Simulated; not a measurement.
## SnTe and its competing phases

Method: DFT PBE, scalar-relativistic, plane waves, PAW. All cells share a 420 eV cutoff and Γ-centred k meshes spaced at most about 0.3 Å⁻¹ (2π included). No spin polarisation.

Formation energies are uncorrected and refer to the elements' standard structures at the same level. The references include grey tin.

These are static total energies at zero pressure. Weakly bound directions are ill-defined at this level, which has no dispersion term (P6_3/mmc), and this can change margins and order among such cells. Spin–orbit coupling, which can matter for Te, is left out. The reference form of Te is held partly by dispersion forces, which this level lacks.

The competitors are the elements and 3 reference phases of this chemical system (from databases or known types: Sn3Te, SnTe, SnTe3), relaxed at the same level; other known phases may be missing.

The candidate was reached from: GaSe type (P6_3/mmc).

```yaml
crystal:
  lattice:
    - [4.20457, 0.00000, 0.00000]
    - [-2.10229, 3.64127, 0.00000]
    - [0.00000, 0.00000, 23.87065]
  atoms:
    - { symbol: Sn, position: [0.33333, 0.66667, 0.15474] }
    - { symbol: Sn, position: [0.66667, 0.33333, 0.65474] }
    - { symbol: Sn, position: [0.33333, 0.66667, 0.34526] }
    - { symbol: Sn, position: [0.66667, 0.33333, 0.84526] }
    - { symbol: Te, position: [0.33333, 0.66667, 0.58451] }
    - { symbol: Te, position: [0.66667, 0.33333, 0.08450] }
    - { symbol: Te, position: [0.33333, 0.66667, 0.91549] }
    - { symbol: Te, position: [0.66667, 0.33333, 0.41550] }
```

Q: Where does it stand against these competitors?

A: Not the lowest form: another structure of the same formula lies lower. Its formation energy is -0.170 eV/atom. The lowest competing phase at this composition is this:

```json
{"phase": "SnTe", "space group": "Fm-3m (No. 225)", "source": "Materials Project", "share of atoms": "1.0000", "ΔE_f (eV/atom)": "-0.288"}
```

The candidate lies 118 meV/atom above this phase. The candidate matches no cell in the subsets of the Crystallography Open Database and the Materials Project at hand. It is metastable at best. Whether it is a true minimum wasn't tested by phonons.
